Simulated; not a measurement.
hypothetical HfO$_{2}$ (CdI2 type)

```yaml
crystal:
  lattice:
    - [3.25234, 0.00000, 0.00000]
    - [-1.62617, 2.81661, 0.00000]
    - [0.00000, 0.00000, 5.66184]
  atoms:
    - { symbol: Hf, position: [0.00000, 0.00000, 0.00000] }
    - { symbol: O, position: [0.33333, 0.66667, 0.17136] }
    - { symbol: O, position: [0.66667, 0.33333, 0.82864] }
```

Computed with PBE (plane waves to 420 eV, PAW, scalar-relativistic). DFPT wavenumbers on a 10×10×6 k mesh, in cm⁻¹; i marks imaginary ones, q is in fractions of the reciprocal vectors of the cell shown, and the three acoustic modes at Γ are left out. The non-analytic (LO-TO) term is not included, so polar modes at Γ have their transverse values. The program warned that its band solver left a few bands short of their tolerance. HfO2 is run without spin polarisation. HfO2 was placed on the CdI2 prototype; in this space group it isn't among the measured cells at hand, so it is a hypothetical phase, unless it forms under other conditions; at ambient conditions HfO2 is monoclinic (space group No. 14). HfO2 was relaxed with its symmetry unable to fall. No dispersion correction is used, so the layers are barely bound and their rigid sliding and breathing modes at A lie near zero; imaginary values of a few cm⁻¹ there are within numerical noise and don't show an instability. Spin-orbit coupling is left out, though Hf is heavy. The PAW data are the program's earlier set.

List the wavenumbers at Γ, M = (0.5, 0.0, 0.0), A = (0.0, 0.0, 0.5), L = (0.5, 0.0, 0.5), with degeneracies.


```json
[
 {"q": "Γ", "wavenumbers (cm⁻¹)": "257 (×2), 460, 505 (×2), 538"},
 {"q": "M = (0.5, 0.0, 0.0)", "wavenumbers (cm⁻¹)": "54, 111, 209, 384, 410, 426, 427, 491, 629"},
 {"q": "A = (0.0, 0.0, 0.5)", "wavenumbers (cm⁻¹)": "2i (×2), 10, 257 (×2), 505 (×2), 522, 538"},
 {"q": "L = (0.5, 0.0, 0.5)", "wavenumbers (cm⁻¹)": "62, 111, 209, 373, 409, 427, 428, 493, 628"}
]
```
